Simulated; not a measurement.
**CrB-type CmSb**

Computed with an electronic-structure code (plane waves, PAW, 420 eV cutoff): PBE+U (U_eff = 4 eV on Cm 5f), scalar-relativistic, collinear spin, Γ-centred 8×8×6 mesh, 0.05 eV Gaussian smearing. The datasets are the program's generated set soft_2.

```cif
data_structure
_symmetry_space_group_name_H-M 'P 1'
_symmetry_Int_Tables_number 1
_cell_length_a 6.3295
_cell_length_b 6.3295
_cell_length_c 4.8202
_cell_angle_alpha 90.000
_cell_angle_beta 90.000
_cell_angle_gamma 141.289
_cell_volume 120.77
loop_
_atom_site_label
_atom_site_type_symbol
_atom_site_fract_x
_atom_site_fract_y
_atom_site_fract_z
_atom_site_occupancy
Cm1 Cm 0.87783 0.12217 0.25000 1
Cm2 Cm 0.12217 0.87783 0.75000 1
Sb1 Sb 0.61442 0.38558 0.25000 1
Sb2 Sb 0.38558 0.61442 0.75000 1
```

This is a trial structure: such lanthanide and actinide compounds mostly take the rock-salt structure.

Magnetic state: ferromagnetic, site spin moments Cm 6.94; Sb -0.14 μB.

Problem. Which orbitals carry the states at the Fermi level, and how many states are there?

Solution. Within 0.1 eV of it: Sb 5p 46 %, Cm 6d 41 % (shares among the projected shells; no valence p shell of Cm is among them). The Fermi level sits on a steep edge: the density of states is 0.9, 0.7 and 0.5 states/eV per cell at −0.1, 0 and +0.1 eV.

Density of states (tetrahedra, averaged over 0.3 eV; states/eV per cell of 4 atoms; energy in eV from the Fermi level; projections on Löwdin-orthogonalised atomic orbitals, summed over sites):

```
    E  total  Cm 5f up  Cm 5f down  Sb 5p  Cm 6d up  Cm 6d down
-6.10    0.0       0.0         0.0    0.0       0.0         0.0
-5.80   36.1      35.6         0.0    0.3       0.1         0.0
-5.50   10.6      10.5         0.0    0.0       0.0         0.0
-5.20    0.0       0.0         0.0    0.0       0.0         0.0
-4.90    0.1       0.0         0.0    0.0       0.0         0.0
-4.60    0.5       0.0         0.0    0.2       0.1         0.0
-4.30    1.0       0.0         0.0    0.5       0.1         0.1
-4.00    1.4       0.0         0.0    0.7       0.2         0.1
-3.70    2.1       0.0         0.0    1.1       0.3         0.2
-3.40    2.9       0.0         0.0    1.6       0.4         0.3
-3.10    2.8       0.0         0.0    1.6       0.3         0.3
-2.80    2.8       0.0         0.0    1.7       0.5         0.4
-2.50    3.8       0.0         0.0    2.4       0.6         0.5
-2.20    3.4       0.0         0.0    2.2       0.5         0.4
-1.90    2.4       0.0         0.0    1.4       0.5         0.3
-1.60    3.5       0.0         0.0    1.8       1.1         0.4
-1.30    4.6       0.0         0.1    2.4       1.0         0.9
-1.00    3.1       0.0         0.1    1.6       0.6         0.7
-0.70    2.2       0.0         0.1    1.1       0.5         0.4
-0.40    2.6       0.0         0.1    1.3       0.5         0.4
-0.10    1.0       0.0         0.0    0.5       0.3         0.1
 0.20    0.7       0.0         0.0    0.2       0.4         0.0
 0.50    1.7       0.0         0.0    0.3       0.9         0.2
 0.80    2.8       0.0         0.1    0.5       1.3         0.6
 1.10    4.2       0.0         0.4    0.6       1.5         1.2
 1.40    3.8       0.0         0.8    0.4       1.0         1.2
 1.70    4.2       0.0         1.6    0.2       1.0         1.0
 2.00   15.0       0.0        11.5    0.2       1.4         1.0
 2.30   26.1       0.0        23.3    0.2       1.4         0.6
 2.60    8.9       0.0         5.1    0.5       1.4         1.2
 2.90    5.3       0.0         1.2    0.4       1.9         1.1
 3.20    4.5       0.0         0.5    0.4       1.6         1.2
 3.50    4.3       0.0         0.3    0.4       1.4         1.3
 3.80    4.4       0.0         0.2    0.5       1.3         1.3
 4.10    4.8       0.0         0.2    0.7       1.3         1.6
 4.40    4.9       0.0         0.1    0.8       1.4         1.5
 4.70    3.5       0.0         0.1    0.6       0.6         1.2
 5.00    3.8       0.0         0.1    0.8       0.6         1.3
 5.30    4.1       0.0         0.1    0.8       0.5         1.5
 5.60    4.0       0.0         0.1    0.9       0.5         1.3
 5.90    3.1       0.0         0.0    0.7       0.3         0.8
```

Formal charges Cm³⁺, Sb³⁻ leave Cm³⁺ with an open 5f⁷ shell. The run still finds no gap: within 0.1 eV of the Fermi level the projected states are 46 % Sb 5p, 41 % Cm 6d.

Hund's first rule gives Cm³⁺ with 7 f electrons 7 unpaired spins, a spin moment of 7 μB; the run has 6.94 μB on Cm (atomic spheres) and 7.07 f electrons on orthogonalised orbitals. The moment is close to the ion's, so in this run the shell is localised and nearly fully polarised.

These numbers lack spin–orbit coupling. The run wasn't fully tested for a lower electronic state. Site moments are of spin, integrated over atomic spheres. The moments were started parallel, and the real magnetic order may be another.

Run time: the run behind this (4 atoms in its input, 3 SCF iterations) took 2.8 min on 2 threads (processor not recorded). The program was a development build.
